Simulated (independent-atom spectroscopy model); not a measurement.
NaFeW₂O₈: ion backscattering

Material: NaFeW₂O₈, density 6.432 g/cm³ (from a DFT-relaxed cell). Simulated ion backscattering from a thin film (Rutherford cross sections with L'Ecuyer screening, mean atomic weights, no energy loss or resonances); ideal resolution, and atoms about as light as the ion give no peak.

Conditions: 2 MeV ⁴He ions, scattering angle 170°.

```tsv
energy (keV)	assignment	relative intensity	kinematic factor	cross section (b/sr)
725	O	4.2	0.3625	0.0741
995	Na	1.1	0.4974	0.150
1504	Fe	6.2	0.7520	0.877
1834	W	100.0	0.9172	7.09
```
